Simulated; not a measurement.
Be:
```
Be
1.0
    0.00000     2.43773     2.43773
    2.43773     0.00000     2.43773
    2.43773     2.43773     0.00000
Be
2
Cartesian
  0.00000   0.00000   0.00000
  1.21887   1.21887   1.21887
```

Relaxed with PBEsol. Special points in fractions of this cell's reciprocal vectors: Γ (0.000, 0.000, 0.000); X (0.500, 0.000, 0.500); U (0.625, 0.250, 0.625); K (0.375, 0.375, 0.750); L (0.500, 0.500, 0.500); W (0.500, 0.250, 0.750).

### Question
List the band energies nearest the Fermi level at these points for PBEsol (plane waves, PAW).

### Answer
In eV from the Fermi level; about four levels below and three above (degenerate sets whole), none deeper than 8.9 eV; … stands for higher levels left out; points with the same levels are listed once.

| k | below | above |
|---|---|---|
| Γ | -7.35 | 4.83 4.83 4.83 |
| X | -2.41 -2.41 | 0.74 0.74 … |
| U | -2.12 -1.85 -1.50 | 1.34 6.69 … |
| L | -3.66 -3.56 | 3.08 3.08 … |
| W | -1.60 -1.60 -0.87 -0.87 | … |

Space group Fd-3m (diamond). The start of the workflow was typed in or built on a structure type; neither database checked (COD, Materials Project) lists it. It is not the phase usual at ambient conditions (space group No. 194). The PBEsol relaxation kept the symmetry of its start. At this level the phase is mechanically unstable.

Potentials: the earlier of the program's two PAW sets. The files were generated under PBE; for other functionals the program regenerates the frozen cores, and for LDA and PBEsol the local potential too.
